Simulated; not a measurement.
Task: Al₂ZnSe₄ in space group I-4 (No. 82; Al on 2d, Al on 2b, Zn on 2a, Se on 8g) is relaxed with HSE06 (plane waves, PAW). What lattice parameters of the conventional cell result?

Result: a = 5.596 Å, c = 10.897 Å.

Task: Give the free coordinates with the occupied sites.

Result: In one choice of origin and axes:

```csv
atom,site,symmetry,x,y,z
Al,2d,-4..,0.5000,0.0000,0.2500
Al,2b,-4..,0.0000,0.0000,0.5000
Zn,2a,-4..,0.0000,0.0000,0.0000
Se,8g,1,0.2385,0.2493,0.3686
```

Task: Is it a metal or does it have a gap at this level?

Result: A gap of 3.27 eV.

The workflow started from a Materials Project entry (that database holds measured and hypothetical structures alike); the Crystallography Open Database files this formula in space group No. 82, but the cells were not matched. Its standing as an ambient phase is unchecked. The cell was relaxed with HSE06 under the symmetry of its start; its stability against distortions is not shown here. The hybrid was solved on a coarse mesh, the path and, where they were found, the r²SCAN edge points; its band edges are the extreme levels among these. Scalar-relativistic: spin–orbit coupling is off unless named, which matters more the heavier the elements.

Potentials: the later of the program's two PAW sets.
